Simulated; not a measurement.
**Vacancy on the Si site of ThCr2Si2-type ThRh2Si2**

The computed numbers are results of PBE, scalar-relativistic (no spin polarisation) in a plane-wave PAW code at 420 eV, 4×4×4 k-mesh, Gaussian smearing of 0.05 eV; PAW files: the program's generated set soft_2.

The start was a prototype's sites filled with these elements; the Crystallography Open Database holds the compound in this structure.

One Si atom is removed from a 2×1×2 supercell (20 sites) at the volume of the relaxed crystal; the cell stays neutral and its atoms are relaxed. The perfect supercell:

```
CELL_PARAMETERS angstrom
-4.11944 4.11944 10.15049
2.05972 -2.05972 5.07525
4.11944 4.11944 -10.15049
ATOMIC_POSITIONS crystal
Th 0.00000 0.00000 0.00000
Rh 0.37500 0.25000 0.25000
Rh 0.12500 0.75000 0.25000
Si 0.18937 0.37874 0.50000
Si 0.31063 0.62126 0.50000
Th 0.00000 0.00000 0.50000
Rh 0.37500 0.25000 0.75000
Rh 0.12500 0.75000 0.75000
Si 0.18937 0.37874 0.00000
Si 0.31063 0.62126 0.00000
Th 0.50000 0.00000 0.00000
Rh 0.87500 0.25000 0.25000
Rh 0.62500 0.75000 0.25000
Si 0.68937 0.37874 0.50000
Si 0.81063 0.62126 0.50000
Th 0.50000 0.00000 0.50000
Rh 0.87500 0.25000 0.75000
Rh 0.62500 0.75000 0.75000
Si 0.68937 0.37874 0.00000
Si 0.81063 0.62126 0.00000
```

Question: What does it cost to form the vacancy, with the atom put into elemental Si in its standard state?

Answer: 2.93 eV. So small a cell and so coarse a mesh can leave errors of tenths of an eV, and no corrections are included. The vacancy's nearest images are 5.9 Å away.

The relaxed cell with the vacancy (pressure -1.5 GPa against 0.0 GPa without it; gap zero (metallic) against zero (metallic)):

```xyz
19
Lattice="-4.1194 4.1194 10.1505 2.0597 -2.0597 5.0752 4.1194 4.1194 -10.1505" Properties=species:S:1:pos:R:3 pbc="T T T"
Th    0.0475    0.0484    0.0163
Rh   -0.0151    2.0792    2.5730
Rh    2.0338   -0.0237    2.5329
Si    2.0680    2.0514    1.3572
Th    1.9939    2.1256   -5.0968
Rh    2.0834    4.1454   -2.5423
Rh    4.1450    2.0643   -2.5954
Si    4.1069    4.1099   -6.3519
Si    4.1219    4.1201   -3.8143
Th   -2.1081    2.0122    5.0915
Rh   -2.0643    4.0939    7.5551
Rh    0.0197    2.0597    7.6041
Si   -0.0099    4.1293    3.8562
Si   -0.0053    4.1247    6.3290
Th    0.0709    4.0486   -0.0689
Rh    0.0000    6.1594    2.5289
Rh    2.0403    4.1346    2.5730
Si    2.0692    6.1917   -1.2767
Si    2.0591    6.1767    1.2609
```

Question: Atom 4 (Si) hops into the vacancy (2.46 Å between the ideal sites). What barrier does a climbing-image nudged elastic band with 3 inner images give?

Answer: 1.79 eV, with the band's forces under the loose tolerance of 0.08 eV/Å after 4 iterations. Energies along the band (eV): 0.00, 0.82, 1.79, 0.82, 0.00.

Question: With an assumed attempt frequency of 10¹³ s⁻¹, how often would the atom hop at 300 K and at 1000 K?

Answer: Rate = ν exp(−E/k_BT): at 300 K, exp(−1.79/0.0259) gives about 8 × 10⁻¹⁸ s⁻¹, at 1000 K, exp(−1.79/0.0862) gives about 9 × 10³ s⁻¹. An error of 0.1 eV in the barrier changes the rate at 300 K by a factor of about 50.

The band ran for 4.5 min on 8 threads of Intel(R) Xeon(R) 6975P-C (Granite Rapids), with other jobs on the host, peak memory 5.3 GiB.

For elements this heavy, spin–orbit coupling would shift levels and gaps; it isn't included here. The k-mesh is coarse, so small energy differences aren't converged.
